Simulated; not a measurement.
AgI (zinc blende, F-43m) under volume change, HSE06 in a plane-wave PAW code, scaled uniformly.

```tsv
V (Å³/atom)	E − E(relaxed) (meV/atom)	P (GPa)	gap on the k-mesh (eV)
32.994	29.1	3.15	2.48
34.082	12.1	1.90	2.49
35.170	2.8	0.86	2.50
36.257	0.0	0.00	2.50
37.345	2.4	-0.71	2.51
38.433	9.2	-1.29	2.52
39.521	19.7	-1.78	2.52
```

Question: What does a third-order Birch–Murnaghan fit give for V₀, B₀ and B′?

Answer: V₀ = 36.26 Å³/atom, B₀ = 25.9 GPa, B′ = 5.3.

Question: How does the gap respond to pressure near equilibrium?

Answer: dE_g/d ln V ≈ 0.2 eV, so dE_g/dP = −(dE_g/d ln V)/B₀ ≈ -8.0 meV/GPa (for the gap sampled on this mesh).

The cell was relaxed with HSE06 under the symmetry of its start. The run is not spin-polarised. Scalar-relativistic: spin–orbit coupling is off unless named, which matters more the heavier the elements.

Potentials: the earlier of the program's two PAW sets. The files were generated under PBE; for other functionals the program regenerates the frozen cores, and for LDA and PBEsol the local potential too.
